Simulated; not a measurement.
Values for one crystal, relaxed and computed with DFT-PBEsol with PAW potentials; other levels are named.

| Quantity | Value |
|---|---|
| Volume per atom | 9.26 Å³ |
| Electronic character | metallic (no gap) |
| Density of states at the Fermi level | 0.72 states/eV per atom (mean over ±0.08 eV) |
| Formation energy from the elements (no fitted shifts) | -0.24 eV/atom |

### Question
Pick the material that matches.
A) V2N, P-31m (V on 6k, N on 1a, N on 2d)
B) Ti2AlN, P6_3/mmc (Ti on 4f, Al on 2d, N on 2a)
C) Mn4N, Pm-3m (Mn on 1a, Mn on 3c, N on 1b)
D) Mn3N2, I4/mmm (Mn on 4e, Mn on 2a, N on 4e)

### Answer
D, Mn3N2, I4/mmm (Mn on 4e, Mn on 2a, N on 4e)

The first step of the workflow began from a Materials Project structure, measured or hypothetical; the Crystallography Open Database copy checked does not list it. Its standing as an ambient phase is unchecked. The cell was relaxed with PBEsol under the symmetry of its start; its stability against distortions is not shown here. Spin order of the final state: ferromagnetic, the only order run, not a proven ground state. No Hubbard U is applied. The references are the lowest solids computed at this level, not always the standard phases (solids in place of the gases).

Potentials: the later of the program's two PAW sets.
